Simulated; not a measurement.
FeBiO3:
```
CELL_PARAMETERS angstrom
      2.78773     1.60950     4.66518
     -2.78773     1.60950     4.66518
      0.00000    -3.21900     4.66518
ATOMIC_POSITIONS crystal
  Fe 0.02110 0.02110 0.02110
  Fe 0.52110 0.52110 0.52110
  Bi 0.73844 0.73844 0.73844
  Bi 0.23844 0.23844 0.23844
  O  0.30965 0.78360 0.78360
  O  0.78360 0.78360 0.30965
  O  0.78360 0.30965 0.78360
  O  0.80965 0.28360 0.28360
  O  0.28360 0.28360 0.80965
  O  0.28360 0.80965 0.28360
```
The run started spin-polarised and ended antiferromagnetic.

Relaxed with PBEsol. Independent-particle spectrum: no excitons, no local fields, no scissors shift; 0.1 eV broadening on a 5×5×5 k-mesh (the fine structure may depend on the mesh); ε₁ of the summed bands alone.

**Question.** Tabulate the dielectric function from PBEsol (plane waves, PAW).

**Answer.** 

```tsv
E (eV)	ε₁ xx	ε₂ xx	ε₁ zz	ε₂ zz
0.0	12.53	0.00	10.65	0.00
0.4	13.15	0.00	11.01	0.00
0.8	15.90	1.20	12.67	0.39
1.2	17.86	10.63	15.06	5.20
1.6	3.68	6.34	8.64	7.56
2.0	7.74	2.50	4.24	4.06
2.4	12.97	6.42	12.62	4.30
2.8	12.06	11.01	5.72	10.32
3.2	2.62	10.20	3.88	5.58
3.6	3.83	6.17	4.95	4.31
4.0	5.39	6.34	5.59	4.24
4.4	4.66	9.15	6.00	5.82
4.8	2.69	7.92	5.99	8.08
5.2	2.47	7.83	3.25	5.25
5.6	0.98	7.32	5.33	5.32
6.0	0.32	6.94	3.88	7.65
6.4	-0.89	6.39	3.52	8.43
6.8	-1.48	5.28	0.44	8.57
7.2	-1.05	4.59	-0.21	8.33
7.6	-1.59	3.77	-1.70	6.53
8.0	-1.20	2.89	-2.19	5.15
8.4	-0.62	2.32	-2.64	3.72
8.8	-0.59	2.05	-1.50	2.26
9.2	-0.50	1.95	-1.02	2.29
9.6	-0.37	1.56	-0.61	1.92
10.0	-0.01	1.10	-0.33	1.61
10.4	0.65	1.03	0.32	1.58
10.8	0.81	1.04	0.56	1.70
11.2	1.27	1.14	0.81	2.15
11.6	1.56	1.37	0.22	2.23
12.0	1.60	1.73	0.36	1.93
```

**Question.** From ε at 2.5 eV (xx: 10.90 + 6.88i), find n, k, the normal reflectivity and the absorption coefficient.

**Answer.** n = 3.45, k = 0.997, R = 34 %, α = 2kE/ħc = 250000 cm⁻¹.

With all bands, ε∞ without local fields is 12.8 (xx = yy), 10.9 (zz). DFPT, with local fields and on a 6×6×6 k-mesh, gives 13.0 (xx = yy), 10.5 (zz); its differences from the spectrum's static values may come partly from the mesh.

Space group R3m. The workflow started from a Materials Project entry (that database holds measured and hypothetical structures alike); the Crystallography Open Database copy checked does not list it. It is not the phase usual at ambient conditions (space group No. 161). The PBEsol relaxation kept the symmetry of its start, as lowered by the spin order; whether a distortion lowers the energy is not shown. The final state is antiferromagnetic, chosen from 5 collinear starts compared on coarse meshes (ties went to the first, and starts can fall back to one state), not a proven ground state. No Hubbard U is applied. Spin–orbit coupling is left out wherever it is not named.

Potentials: the later of the program's two PAW sets.
